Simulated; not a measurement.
InSb:
```cif
data_In4Sb4
_chemical_formula_sum 'In4 Sb4'
_space_group_name_H-M_alt 'P 1'
_space_group_IT_number 1
_cell_length_a 4.60248
_cell_length_b 4.60248
_cell_length_c 15.09249
_cell_angle_alpha 90.000
_cell_angle_beta 90.000
_cell_angle_gamma 120.000
loop_
_space_group_symop_operation_xyz
  'x, y, z'
loop_
_atom_site_label
_atom_site_type_symbol
_atom_site_fract_x
_atom_site_fract_y
_atom_site_fract_z
_atom_site_occupancy
In1 In 0.66667 0.33333 0.99990 1
Sb1 Sb 0.66667 0.33333 0.18770 1
In2 In 0.00000 0.00000 0.25035 1
Sb2 Sb 0.00000 0.00000 0.43705 1
In3 In 0.33333 0.66667 0.49990 1
Sb3 Sb 0.33333 0.66667 0.68770 1
In4 In 0.00000 0.00000 0.75035 1
Sb4 Sb 0.00000 0.00000 0.93705 1
```

Relaxed with PBEsol.

### Question
Decompose the optical modes at the zone centre into irreducible representations, and say which are infrared and Raman allowed.

### Answer
Point group 6mm: Γ_opt = 3A1 + 4B1 + 3E1 + 4E2. Infrared: A1, E1. Raman: A1, E1, E2.

### Question
Assign frequencies (DFPT, PBEsol (plane waves, PAW)).

### Answer
E2 26, E2 28, E1 30, B1 79, B1 80, A1 125, A1 155, E2 170, E1 171, E2 172, B1 173, A1 173, E1 174, B1 175 cm⁻¹.

Subscripts of B labels follow the axes of the standard setting.

Space group P6_3mc. The start of the workflow was typed in or built on a structure type; neither database checked (COD, Materials Project) lists it. It is not the phase usual at ambient conditions (space group No. 216). Symmetry was held in the PBEsol relaxation; of distortions, only those at the zone centre were tested. As this level gives no gap, phonon frequencies hold no LO–TO term and depend on the k-mesh and smearing (Fermi–Dirac, 0.1 eV here). Scalar-relativistic: spin–orbit coupling is off unless named, which matters more the heavier the elements.

Potentials: the later of the program's two PAW sets.
